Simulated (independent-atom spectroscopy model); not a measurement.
**X-ray reflectivity of Al₂O₃ / TiSi₂ / CoSi₂ / Rh / GaAs**

Calculated: specular X-ray reflectivity by Parratt recursion with Névot-Croce roughness and Henke factors; no beam divergence or background; θ is the grazing angle of incidence, not 2θ. Photon energy 8047.8 eV; layers from the top.

```tsv
layer	density (g/cm³)	thickness (nm)	roughness of its top (nm)
Al₂O₃	3.4	3.97	0.49
TiSi₂	3.82	10.1	0.29
CoSi₂	4.26	39.5	0.88
Rh	10.91	36.8	0.77
GaAs	5.32	substrate	0.73
```

```
θ (°)  log₁₀ R
 0.06     0.00
 0.07     0.00
 0.08    -0.01
 0.09    -0.01
  0.1    -0.01
 0.11    -0.01
 0.12    -0.01
 0.13    -0.01
 0.14    -0.01
 0.15    -0.01
 0.16    -0.01
 0.17    -0.02
 0.18    -0.02
 0.19    -0.02
  0.2    -0.02
 0.21    -0.03
 0.22    -0.03
 0.23    -0.04
 0.24    -0.04
 0.25    -0.06
 0.26    -0.07
 0.27    -0.11
 0.28    -0.18
 0.29    -0.37
  0.3    -0.60
 0.31    -0.62
 0.32    -1.31
 0.33    -1.22
 0.34    -0.68
 0.35    -0.73
 0.36    -1.29
 0.37    -1.33
 0.38    -0.74
 0.39    -0.61
  0.4    -0.72
 0.41    -1.07
 0.42    -1.14
 0.43    -0.81
 0.44    -0.70
 0.45    -0.82
 0.46    -1.18
 0.47    -1.65
 0.48    -1.56
 0.49    -1.30
  0.5    -1.30
 0.51    -1.42
 0.52    -1.54
 0.53    -1.82
 0.54    -2.10
 0.55    -1.85
```

The reflectivity stays below one half from 0.29° on. Away from its ends the grid shows 5 minima deeper than 0.02 in log₁₀ R, and log₁₀ R is -1.9 at 0.55°.
